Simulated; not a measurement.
Consider the following.

RbGdSe₂:
```cif
data_GdRbSe2
_chemical_formula_sum 'Se2 Gd1 Rb1'
_space_group_name_H-M_alt 'P 1'
_space_group_IT_number 1
_cell_length_a 8.36291
_cell_length_b 8.36291
_cell_length_c 8.36291
_cell_angle_alpha 29.752
_cell_angle_beta 29.752
_cell_angle_gamma 29.752
loop_
_space_group_symop_operation_xyz
  'x, y, z'
loop_
_atom_site_label
_atom_site_type_symbol
_atom_site_fract_x
_atom_site_fract_y
_atom_site_fract_z
_atom_site_occupancy
Se1 Se 0.23211 0.23211 0.23211 1
Se2 Se 0.76789 0.76789 0.76789 1
Gd1 Gd 0.50000 0.50000 0.50000 1
Rb1 Rb 0.00000 0.00000 0.00000 1
```
Starting moments (μB, in the order of the atoms Se Se Gd Rb): 0.0 0.0 7.0 0.0.

This is the PBE-relaxed structure.

Problem. All from the unnamed program at the PBE level (PAW), unless another level is named. Predict the band gap.

Solution. 1.28 eV (smallest direct gap 1.29 eV).

Problem. Give the valence-band maximum.

Solution. at Γ.

Problem. Give the weight of the valence-edge state by species (Voronoi cells).

Solution. Se 91 %, Gd 7 %.

Space group R-3m. The workflow started from an entry of the Crystallography Open Database (COD, 153 K). Whether it is the stable phase at ambient conditions was not checked. The PBE relaxation kept the symmetry of its start; its stability against distortions is not shown here. Spin order of the final state: ferromagnetic, which is not the ground state: of the three antiferromagnetic orders compared with it on coarse meshes, two came out slightly lower in energy, with a wider gap of about 1.49 eV. The 4f shell is in the valence, and the state reached may lie above the lowest one. No Hubbard U is applied. Scalar-relativistic: spin–orbit coupling is off unless named, which matters more the heavier the elements.

Potentials: the later of the program's two PAW sets.
